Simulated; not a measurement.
Mg (hcp (Mg type), P6_3/mmc), a = b = 3.1890 Å, c = 5.1078 Å, α = β = 90.00°, γ = 120.00°.

Relaxed with PBEsol.

Task: Decompose the optical modes at the zone centre into irreducible representations, and say which are infrared and Raman allowed.

Result: Point group 6/mmm: Γ_opt = B1g + E2g. Infrared: none. Raman: E2g.

Task: Assign frequencies (DFPT, plane-wave PAW PBEsol).

Result: E2g 131, B1g 257 cm⁻¹.

Subscripts of B labels follow the axes of the standard setting.

The PBEsol relaxation kept the symmetry of its start; of distortions, only those at the zone centre were tested. As this level gives no gap, phonon frequencies hold no LO–TO term and depend on the k-mesh and smearing (Fermi–Dirac, 0.1 eV here). Axis ratios of metals converge slowly with the k-mesh, so a and c are less sure than the volume.

Potentials: the earlier of the program's two PAW sets. The files were generated under PBE; for other functionals the program regenerates the frozen cores, and for LDA and PBEsol the local potential too.
